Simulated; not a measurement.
Task: GaN (rock salt, Fm-3m) is relaxed with PBEsol in a plane-wave PAW code. What lattice parameters of the conventional cell result?

Result: a = 4.219 Å.

Task: Is it a metal or does it have a gap at this level?

Result: A gap of 0.54 eV, indirect.

This is a known high-pressure phase of the composition, computed here at zero pressure and temperature. The PBEsol relaxation kept the symmetry of its start; phonons on a q-mesh show no instability. Scalar-relativistic: spin–orbit coupling is off unless named, which matters more the heavier the elements.

Potentials: the later of the program's two PAW sets.
